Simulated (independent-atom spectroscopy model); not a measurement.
# Hf₆Ga₁₆Ni₇: electron backscattering and penetration

Material: Hf₆Ga₁₆Ni₇, density 9.872 g/cm³ (from a DFT-relaxed cell). Monte Carlo simulation with 6000 electron tracks, free-atom Dirac elastic cross sections and the Joy-Luo stopping power; no straggling, secondaries or channelling.

Beam tilt 0° from the normal.

| beam (keV) | backscatter coefficient | mean exit energy / beam energy | depth holding 99 % of tracks (nm) | median deposition depth (nm) | radius holding 90 % of exits (nm) |
| --- | --- | --- | --- | --- | --- |
| 3 | 0.36 | 0.71 | 53 | 16 | 26 |
| 7 | 0.36 | 0.72 | 180 | 55 | 97 |
| 15 | 0.39 | 0.72 | 590 | 180 | 330 |

Run: 0.60 s of CPU time on 1 thread of Intel(R) Xeon(R) Processor @ 2.60GHz (shared host), peak memory 0.87 GiB.
